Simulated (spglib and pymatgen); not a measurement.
Space group P4/nmm, origin choice 1 (No. 129); a = 3.8167 Å, b = 3.8167 Å, c = 6.9028 Å, α = 90.00°, β = 90.00°, γ = 90.00°

```json
[
 {"atom": "Ca", "site": "2c", "symmetry": "4mm", "x": "0.5000", "y": "0.0000", "z": "0.1921"},
 {"atom": "H", "site": "2a", "symmetry": "-4m2", "x": "0.0000", "y": "0.0000", "z": "0.0000"},
 {"atom": "Cl", "site": "2c", "symmetry": "4mm", "x": "0.0000", "y": "0.5000", "z": "0.3472"}
]
```

Task: Generate every atomic position in the conventional cell.

Result: 6 atoms, in fractional coordinates:

| atom | x | y | z |
|---|---|---|---|
| Ca | 0.0000 | 0.5000 | 0.8079 |
| Ca | 0.5000 | 0.0000 | 0.1921 |
| H | 0.0000 | 0.0000 | 0.0000 |
| H | 0.5000 | 0.5000 | 0.0000 |
| Cl | 0.0000 | 0.5000 | 0.3472 |
| Cl | 0.5000 | 0.0000 | 0.6528 |

The structure is the DFT-relaxed one (GGA, GGA+U or r2SCAN) of Materials Project entry mp-23859. Analysis: spglib and pymatgen, 0.01 Å.
